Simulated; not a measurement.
ZrN (rock salt)

```
ZrN
1.0
    0.00000     2.29761     2.29761
    2.29761     0.00000     2.29761
    2.29761     2.29761     0.00000
N Zr
1 1
Cartesian
  0.00000   0.00000   0.00000
  2.29761   2.29761   2.29761
```

The atoms are displaced by Q × the pattern below (from a DFPT mode at Γ, largest move 1; Q in Å), at fixed cell. It is one choice among 3 degenerate patterns.

```json
[
 {"atom": "N1", "x": "0.000", "y": "0.000", "z": "1.000"},
 {"atom": "Zr2", "x": "0.000", "y": "0.000", "z": "-0.154"}
]
```

Calculation: PBE (plane waves to 420 eV, PAW, scalar-relativistic). k mesh 17×17×17 (Γ-centred), Fermi-Dirac smearing 0.05 eV. Energies are smeared free energies. With partly filled bands, energies and forces of such displacements shift with the k mesh and the smearing. The PAW data are the program's earlier set. ZrN is run without spin polarisation. ZrN was relaxed with its symmetry unable to fall. The zero of ΔE is the undisplaced structure. The last digit holds for this mesh only.

```json
[
 {"Q (Å)": "-0.1000", "ΔE (meV/cell)": "67.3"},
 {"Q (Å)": "-0.0833", "ΔE (meV/cell)": "withheld"},
 {"Q (Å)": "-0.0667", "ΔE (meV/cell)": "29.9"},
 {"Q (Å)": "-0.0500", "ΔE (meV/cell)": "16.8"},
 {"Q (Å)": "-0.0333", "ΔE (meV/cell)": "7.5"},
 {"Q (Å)": "-0.0167", "ΔE (meV/cell)": "1.9"},
 {"Q (Å)": "0.0000", "ΔE (meV/cell)": "0.0"},
 {"Q (Å)": "0.0167", "ΔE (meV/cell)": "1.9"},
 {"Q (Å)": "0.0333", "ΔE (meV/cell)": "7.5"},
 {"Q (Å)": "0.0500", "ΔE (meV/cell)": "16.8"},
 {"Q (Å)": "0.0667", "ΔE (meV/cell)": "29.9"},
 {"Q (Å)": "0.0833", "ΔE (meV/cell)": "withheld"},
 {"Q (Å)": "0.1000", "ΔE (meV/cell)": "67.3"}
]
```

Question: Fit an even polynomial form (powers 2, 4) to the given rows and predict ΔE at Q = 0.0833.

Answer: Least squares on the 11 given rows: ΔE = (6720)·Q² + (939.2)·Q⁴, in meV/cell with Q in Å; root-mean-square residual 0.02 meV/cell. At 0.0833 the fit gives 46.7 meV/cell; the calculation gives 46.7 meV/cell, the same to the digits shown. The quadratic term alone would give 46.6 meV/cell.

(A displaced cell: forces are minus the slopes of the energy, force constants its curvatures, and phonons follow from these.)
